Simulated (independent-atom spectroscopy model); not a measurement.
Calculated: specular X-ray reflectivity by Parratt recursion with Névot-Croce roughness and Henke factors; no beam divergence or background; θ is the grazing angle of incidence, not 2θ. Photon energy 10000 eV (λ = 1.2398 Å).

**Question.** A film of Co lies on SrTiO₃ (density 5.12 g/cm³, roughness 0.75 nm). What thickness, density and surface roughness give this curve?

```
θ (°)  log₁₀ R
 0.09    -0.02
 0.13    -0.04
 0.17    -0.05
 0.21    -0.07
 0.25    -0.10
 0.29    -0.17
 0.33    -0.39
 0.37    -1.13
 0.41    -1.11
 0.45    -1.63
 0.49    -1.92
 0.53    -1.78
 0.57    -2.12
 0.61    -2.64
 0.65    -2.40
 0.69    -2.44
 0.73    -2.89
 0.77    -3.17
 0.81    -2.91
 0.85    -3.01
 0.89    -3.47
 0.93    -3.65
 0.97    -3.41
 1.01    -3.51
 1.05    -3.96
 1.09    -4.13
 1.13    -3.90
 1.17    -3.99
 1.21    -4.40
 1.25    -4.62
 1.29    -4.40
 1.33    -4.45
 1.37    -4.82
 1.41    -5.10
 1.45    -4.91
 1.49    -4.92
 1.53    -5.24
 1.57    -5.57
 1.61    -5.43
 1.65    -5.41
 1.69    -5.68
 1.73    -6.03
 1.77    -5.97
 1.81    -5.92
 1.85    -6.14
 1.89    -6.49
 1.93    -6.52
 1.97    -6.46
 2.01    -6.63
 2.05    -6.96
```

**Answer.** The curve was made with thickness 20.9 nm, density 8.54 g/cm³ and roughness 0.66 nm. In a fit the fringe spacing fixes the thickness, the fringe contrast, and the critical angle where the film's is the higher one, the density, and the decay at high angle the roughness. Three successive clear minima on this grid, from 1.57° to 1.93°, give λ/(2Δsin θ) ≈ 20 nm without a refraction correction.
